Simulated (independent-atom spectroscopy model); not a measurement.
Line intensities are computed for a thin foil, without absorption or detector efficiency. Only a fixed set of main lines is modelled (Kα, Kβ; from Sc Lℓ, Lη, Lα, Lβ1-4,6,15, Lγ1-3; from Gd Mα and Mβ, which are rough), and Siegbahn partners within 80 eV are merged at their weighted mean. Lines under 0.5 % are left out. Conditions: 80 keV beam, spectrum up to 20 keV.

Question: Every element of the compound shows at least one peak. Which elements are present, and in what ratio?

| energy (keV) | relative intensity |
| --- | --- |
| 0.392 | 57.2 |
| 1.487 | 100.0 |
| 1.554 | 1.3 |

In this model the signal per atom, relative to the largest, is 0.572 for the peak at 0.392, 1.00 for the peak at 1.487.

Answer: AlN. Assignments: 0.392 N Kα1,2, 1.487 Al Kα1,2, 1.554 Al Kβ1,3. Intensity over signal per atom gives N 57.2/0.572 ≈ 100, Al 100.0/1.00 ≈ 100, in the ratio 1 : 1.
